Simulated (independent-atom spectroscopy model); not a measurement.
**Angle-resolved photoemission from 1.9 nm Pt on GaN**

Simulated: angle-resolved photoelectron peak ratio of a uniform film on a substrate, with effective attenuation lengths from TPP-2M inelastic mean free paths (nominal band gaps) corrected for elastic scattering by the single-scattering albedo, Dirac-Hartree-Slater cross sections, magic-angle geometry in the dipole approximation. Angles are from the surface normal. Film Pt (21.21 g/cm³) on GaN (6.15 g/cm³), photon energy 1486.7 eV, peaks Pt 4d5/2 (film) and Ga 2p3/2 (substrate).

Attenuation lengths: 1.00 nm for the film peak in the film, 0.490 nm for the substrate peak in the film and 0.707 nm in the substrate.

The ratio is R = R∞·[1 − exp(−d/(L_f cos θ))]/exp(−d/(L_s cos θ)), with L_f and L_s the first two lengths and R∞ = 1.117 the ratio of the bulk signals, which holds the third.

```csv
emission angle (°),film/substrate ratio
0,46.0
10,49.1
20,60.2
30,87.7
40,162
45,252
```
